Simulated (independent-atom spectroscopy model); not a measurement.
Simulated ion backscattering from a thin film (Rutherford cross sections with L'Ecuyer screening, mean atomic weights, no energy loss or resonances); ideal resolution, and atoms about as light as the ion give no peak. Conditions: 0.2 MeV ¹H ions, scattering angle 165°.

Question: Which composition gives this spectrum?

```csv
energy (keV),relative intensity
192.8,12.6
196.0,100.0
```

In this model the signal per atom, relative to the largest, is 0.379 for the peak at 192.8, 1.00 for the peak at 196.0.

A. AgPt₄
B. AgPt₃
C. AgPt
D. Ag₃Pt

Answer: B. Assignments: 192.8 Ag, 196.0 Pt. Intensity over signal per atom gives Ag 12.6/0.379 ≈ 33, Pt 100.0/1.00 ≈ 100, in the ratio 1 : 3.
